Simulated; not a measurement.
GeSe:
```xyz
8
Lattice="11.0163 0.0000 0.0000 0.0000 3.7919 0.0000 0.0000 0.0000 4.5880" Properties=species:S:1:pos:R:3 pbc="T T T"
Ge     1.3811     0.9480     0.5400
Ge     9.6352     2.8439     4.0480
Ge     4.1270     2.8439     2.8340
Ge     6.8893     0.9480     1.7540
Se     9.3769     0.9480     2.3507
Se     1.6394     2.8439     2.2373
Se     7.1475     2.8439     0.0567
Se     3.8688     0.9480     4.5313
```

DFT-r²SCAN+D4 with PAW potentials gives a gap of 1.07 eV without spin–orbit coupling, maximum at Γ, minimum at Γ.

What happens when spin–orbit coupling is switched on?

The gap drops by 0.02 eV, to 1.05 eV; maximum at Γ, minimum at Γ.

Give the electron effective mass with spin–orbit coupling.

0.097, 1.3, 2.6 mₑ (principal values).

Give the hole effective mass with spin–orbit coupling.

0.57, 1.4, 2.4 mₑ (principal values).

Space group Pnma. The cell was relaxed with r²SCAN+D4 under the symmetry of its start; of distortions, only those at the zone centre were tested.

Potentials: the later of the program's two PAW sets.
